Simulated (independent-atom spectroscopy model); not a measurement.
## Neutron scattering length density of Sr₂AlBiO₆

Material: Sr₂AlBiO₆, density 6.426 g/cm³ (from a DFT-relaxed cell). Calculated from tabulated bound coherent scattering lengths (real part) and cross sections, with absorption scaled as 1/v; nuclear scattering only.

Wavelength 1.798 Å.

| Property | Result |
| --- | --- |
| Scattering length density | 4.64 × 10⁻⁶ Å⁻² |
| Critical q | 0.0153 Å⁻¹ |
| Absorption coefficient | 0.0216 cm⁻¹ |
| Incoherent coefficient | 0.00104 cm⁻¹ |
| N × coherent cross section (no crystal structure) | 0.369 cm⁻¹ |
| 1/e length, absorption and incoherent | 442 mm |
| X-ray scattering length density at Cu Kα (rₑNΣf₁, Henke) | 46.5 × 10⁻⁶ Å⁻² |
